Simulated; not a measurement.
Starting cell, ZrIr3 (Cu3Au type):

```yaml
crystal:
  lattice:
    - [7.82139, 0.00000, 0.00000]
    - [0.00000, 3.91070, 0.00000]
    - [0.00000, 0.00000, 3.91070]
  atoms:
    - { symbol: Zr, position: [0.00000, 0.00000, 0.00000] }
    - { symbol: Zr, position: [0.50000, 0.00000, 0.00000] }
    - { symbol: Ir, position: [0.25000, 0.50000, 0.00000] }
    - { symbol: Ir, position: [0.75000, 0.50000, 0.00000] }
    - { symbol: Ir, position: [0.00000, 0.50000, 0.50000] }
    - { symbol: Ir, position: [0.50000, 0.50000, 0.50000] }
    - { symbol: Ir, position: [0.25000, 0.00000, 0.50000] }
    - { symbol: Ir, position: [0.75000, 0.00000, 0.50000] }
```

The atoms are displaced by Q × the pattern below (from a DFPT mode at X = (0.5, 0.0, 0.0), largest move 1; Q in Å), at fixed cell. (q is in reciprocal vectors of the primitive cell; the cell shown is doubled to hold the pattern.)

```json
[
 {"atom": "Ir3", "x": "1.000", "y": "0.000", "z": "0.000"},
 {"atom": "Ir4", "x": "-1.000", "y": "0.000", "z": "0.000"},
 {"atom": "Ir7", "x": "1.000", "y": "0.000", "z": "0.000"},
 {"atom": "Ir8", "x": "-1.000", "y": "0.000", "z": "0.000"}
]
```

Atoms not listed stay in place.

Computed with LDA (plane waves to 420 eV, PAW, scalar-relativistic). k mesh 6×12×12 (Γ-centred), Fermi-Dirac smearing 0.05 eV. With partly filled bands, energies and forces of such displacements shift with the k mesh and the smearing. Spin-orbit coupling is left out, though Ir is heavy. ZrIr3 is run without spin polarisation. ZrIr3 was relaxed with its symmetry unable to fall.

```tsv
Q (Å)	−dE/dQ from forces (eV/Å)
-0.180	12.482
-0.150	10.334
-0.120	8.225
-0.090	6.144
-0.060	4.085
-0.030	2.039
0.000	0.000
0.030	-2.039
0.060	-4.085
0.090	-6.144
0.120	-8.225
0.150	-10.334
0.180	-12.482
```

Question: What harmonic wavenumber does the curvature at Q = 0 give?

Answer: 155 cm⁻¹. E″ = 67.92 eV/Å², M = Σ mᵢ|uᵢ|² = 768.9 u, ν̃ = 521.5·√(|E″|/M).

(A displaced cell: forces are minus the slopes of the energy, force constants its curvatures, and phonons follow from these.)
